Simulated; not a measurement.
The relaxed structure here is a generated cell of MnSi: the first start was made by placing the elements on the sites of a structure type, and the end was not matched to a known phase here, so it may be hypothetical. Known forms of MnSi include space group No. 198.

The end point of a relaxation of MnSi. The numbers are results of PBE (plane waves to 420 eV, PAW, scalar-relativistic), not measurements.

```xyz
6
Lattice="1.9420 1.1212 6.2008 -1.9420 1.1212 6.2008 0.0000 -2.2424 6.2008" Properties=species:S:1:pos:R:3 pbc="T T T"
Mn     0.0000     0.0000    18.1339
Mn     0.0000     0.0000     4.3912
Mn     0.0000     0.0000    13.3945
Si     0.0000     0.0000     2.0449
Si     0.0000     0.0000     6.7381
Si     0.0000     0.0000    15.7552
```

### Question
Determine the symmetry and give the standard cell with its independent sites.

### Answer
Space group R3m, hexagonal axes (No. 160); a = 3.884 Å, b = 3.884 Å, c = 18.602 Å, α = 90.00°, β = 90.00°, γ = 120.00°

```
atom  site  symmetry       x       y       z
----  ----  --------  ------  ------  ------
Mn      3a        3m  0.0000  0.0000  0.0252
Mn      3a        3m  0.0000  0.0000  0.7639
Mn      3a        3m  0.0000  0.0000  0.2800
Si      3a        3m  0.0000  0.0000  0.8901
Si      3a        3m  0.0000  0.0000  0.6378
Si      3a        3m  0.0000  0.0000  0.1531
```

### Question
Give the shortest distances between elements (the closest pairs, up to four, under 3.6 Å).

### Answer
Mn–Si 2.29 Å; Si–Si 2.60 Å; Mn–Mn 2.61 Å.

```json
{
 "volume_per_atom": "13.50 Å³",
 "band_gap": "zero (metallic)",
 "Density of states at the Fermi level": "about 0.71 states/eV/atom (0.05 eV Fermi–Dirac broadening, 14×14×14 k-mesh)",
 "magnetic_moment": "net 0.77 μB/atom, ferromagnetic"
}
```

Spin state reached: ferromagnetic (net 0.77 μB/atom), from parallel starting moments; other spin orders were not run from this start.

The run could not lose the symmetry of its start: the end is stationary, and may be a saddle point rather than a minimum.
